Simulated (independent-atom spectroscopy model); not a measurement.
Calculated: angle-resolved photoelectron peak ratio of a uniform film on a substrate, with effective attenuation lengths from TPP-2M inelastic mean free paths (nominal band gaps) corrected for elastic scattering by the single-scattering albedo, Dirac-Hartree-Slater cross sections, magic-angle geometry in the dipole approximation. Angles are from the surface normal. Film Al₂O₃ (3.77 g/cm³) on Si (2.33 g/cm³), photon energy 1253.6 eV, peaks O 1s (film) and Si 2s (substrate).

Attenuation lengths: 1.65 nm for the film peak in the film, 2.37 nm for the substrate peak in the film and 2.33 nm in the substrate.

Q: The model is R = R∞·[1 − exp(−d/(L_f cos θ))]/exp(−d/(L_s cos θ)), with L_f and L_s the lengths of the film and substrate peaks in the film, and R∞ = 3.126 the ratio of the two bulk signals. How thick is the film?

| emission angle (°) | film/substrate ratio |
| --- | --- |
| 0 | 14.6 |
| 10 | 15.1 |
| 20 | 16.5 |
| 30 | 19.5 |
| 40 | 25.5 |
| 45 | 30.8 |
| 50 | 39.2 |
| 55 | 53.9 |

A: d = 3.9 nm. At normal emission 1 − exp(−d/L_f) = 0.906 and exp(−d/L_s) = 0.194, which gives R ≈ 14.6.
